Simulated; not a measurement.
Here is the system:

MoPd:
Space group Cmcm (No. 63); a = 2.6302 Å, b = 10.4584 Å, c = 4.3040 Å, α = 90.00°, β = 90.00°, γ = 90.00°

| atom | site | symmetry | x | y | z |
|---|---|---|---|---|---|
| Mo | 4c | m2m | 0.0000 | 0.3269 | 0.2500 |
| Pd | 4c | m2m | 0.0000 | 0.0694 | 0.2500 |
(The calculation used a cell of 4 atoms; values per cell refer to that cell.)

This is the PBEsol-relaxed structure.

Q: All from PBEsol (plane waves, PAW), unless another level is named. Predict the density of states at the Fermi level.

A: 0.78 states/eV per atom (mean over ±0.08 eV).

Q: Give the formation energy from the elements (no fitted shifts).

A: 0.013 eV/atom.

The start of the workflow was typed in or built on a structure type; neither database checked (COD, Materials Project) lists it. Its standing as an ambient phase is unchecked. The PBEsol relaxation kept the symmetry of its start; its stability against distortions is not shown here. No spin polarisation was allowed. Axis ratios of metals converge slowly with the k-mesh, so a and c are less sure than the volume. The references are the lowest solids computed at this level, not always the standard phases. Spin–orbit coupling is left out wherever it is not named.

Potentials: the earlier of the program's two PAW sets. The files were generated under PBE; for other functionals the program regenerates the frozen cores, and for LDA and PBEsol the local potential too.
